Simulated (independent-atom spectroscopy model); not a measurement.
# Sr₃AlAs₃: ion backscattering

Material: Sr₃AlAs₃, density 4.228 g/cm³ (from a DFT-relaxed cell). Calculated for a thin film: kinematic factor at the mean atomic weight, Rutherford cross section in the laboratory frame with L'Ecuyer screening, area = atoms × cross section. Energy loss, isotope splitting and nuclear resonances are left out, resolution is ideal, and atoms about as light as the ion give no peak.

Input settings:

```yaml
task: "rbs"
elements: ["Sr", "Al", "As"]
counts: [3, 1, 3]
density: 4.228   # g/cm^3
ion: "He"
ion_energy: 1.5   # MeV
scattering_angle: 150   # deg
```

Conditions: 1.5 MeV ⁴He ions, scattering angle 150°.

```csv
energy (keV),assignment,relative intensity,kinematic factor,cross section (b/sr)
859,Al,3.8,0.5724,0.429
1229,As,75.4,0.8191,2.85
1265,Sr,100.0,0.8431,3.77
```

Task: How do the shares of the listed intensity compare with the atomic fractions?

Result: Sr: 55.8 % of the intensity, 42.9 % of the atoms; As: 42.1 % of the intensity, 42.9 % of the atoms; Al: 2.1 % of the intensity, 14.3 % of the atoms. The Rutherford cross section grows roughly as Z².
